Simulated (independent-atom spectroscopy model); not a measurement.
Simulated: specular X-ray reflectivity by Parratt recursion with Névot-Croce roughness and Henke factors; no beam divergence or background; θ is the grazing angle of incidence, not 2θ. Photon energy 8047.8 eV (λ = 1.5406 Å).

Task: A film of WSe₂ lies on Si (density 2.33 g/cm³, roughness 0.44 nm). What thickness, density and surface roughness give this curve?

(θ (°), log₁₀ R): (0.100, -0.01), (0.150, -0.02), (0.200, -0.03), (0.250, -0.05), (0.300, -0.08), (0.350, -0.16), (0.400, -0.38), (0.450, -1.14), (0.500, -1.92), (0.550, -1.42), (0.600, -1.52), (0.650, -2.01), (0.700, -3.22), (0.750, -2.68), (0.800, -2.31), (0.850, -2.36), (0.900, -2.71), (0.950, -3.62), (1.000, -3.96), (1.050, -3.16), (1.100, -3.03), (1.150, -3.19), (1.200, -3.67), (1.250, -5.12), (1.300, -4.21), (1.350, -3.75), (1.400, -3.70), (1.450, -3.92), (1.500, -4.45), (1.550, -5.23), (1.600, -4.61), (1.650, -4.32), (1.700, -4.33), (1.750, -4.56), (1.800, -5.02), (1.850, -5.33), (1.900, -5.04), (1.950, -4.88), (2.000, -4.92), (2.050, -5.13), (2.100, -5.45), (2.150, -5.60), (2.200, -5.48), (2.250, -5.41), (2.300, -5.47), (2.350, -5.65), (2.400, -5.86), (2.450, -5.95), (2.500, -5.93), (2.550, -5.92)

Result: The curve was made with thickness 14.7 nm, density 8.6 g/cm³ and roughness 0.78 nm. In a fit the fringe spacing fixes the thickness, the fringe contrast, and the critical angle where the film's is the higher one, the density, and the decay at high angle the roughness. Three successive clear minima on this grid, from 1.85° to 2.45°, give λ/(2Δsin θ) ≈ 15 nm without a refraction correction.
